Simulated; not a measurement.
**Hf2Hg: course of a relaxation**

Theory: DFT PBEsol, scalar-relativistic, plane waves, PAW. (420 eV cutoff, 18×18×18 k-mesh, Gaussian smearing of 0.10 eV, no spin polarisation)

What was changed: relaxed at 15 GPa.

Spin–orbit coupling is left out, which can shift energies with elements as heavy as these.

Other phases may be more stable at this pressure.

Input:

```yaml
crystal:
  lattice:
    - [-1.591639619, 1.591639619, 5.6211885572]
    - [1.591639619, -1.591639619, 5.6211885572]
    - [1.591639619, 1.591639619, -5.6211885572]
  atoms:
    - { symbol: Hf, position: [0.6651786184, 0.6651786184, 0.0] }
    - { symbol: Hf, position: [0.3348213816, 0.3348213816, 0.0] }
    - { symbol: Hg, position: [0.0, 0.0, 0.0] }
basis:
  ecutwfc: 420
kpoints:
  mp_grid: { grid: [18, 18, 18] }
hamiltonian:
  xc: pbesol
scf:
  occupations: { method: gaussian, width: 0.1 }
output:
  forces: true
  stress: true
  eigenvalues: true
relax:
  adjacent_minimum: "off"
  f_tol: 0.008
  max_steps: 50
  cell: { stress_tol: 0.08, p_target: 15.0 }
```

F is the free energy. Steps run on the plane waves of an earlier cell, but the last one, and at times one on the way, on a freshly chosen basis, so a repeated geometry can differ a little in energy. The relaxation lowers the enthalpy F + PV at the target pressure, so F itself can rise.

Steps:

```
step F − F(1) (eV) largest force component (eV/Å) V (Å³/atom) P (GPa)
   1         0.0000                           0.039       18.987    15.47
   2        -0.0542                           0.159       19.192    13.48
   3        -0.0141                           0.001       19.036    14.98
   4        -0.0142                           0.001       19.036    14.98
```

Relaxed structure:

```xyz
3
Lattice="-1.5921 1.5921 5.6327 1.5921 -1.5921 5.6327 1.5921 1.5921 -5.6327" Properties=species:S:1:pos:R:3 pbc="T T T"
Hf    0.0000    0.0000    7.4916
Hf    0.0000    0.0000    3.7737
Hg    0.0000    0.0000    0.0000
```

It takes space group I4/mmm (No. 139, tetragonal). Conventional cell: a = 3.184 Å, b = 3.184 Å, c = 11.265 Å, α = 90.00°, β = 90.00°, γ = 90.00°. Hf (site symmetry 4mm) is surrounded by 4 Hg at 2.92 Å and 8 Hf at 2.96 to 3.18 Å. Hg (site symmetry 4/mmm) has 8 Hf at 2.92 Å and 4 Hg at 3.18 Å as nearest neighbours.

The run converged. The run took about 90 core-seconds.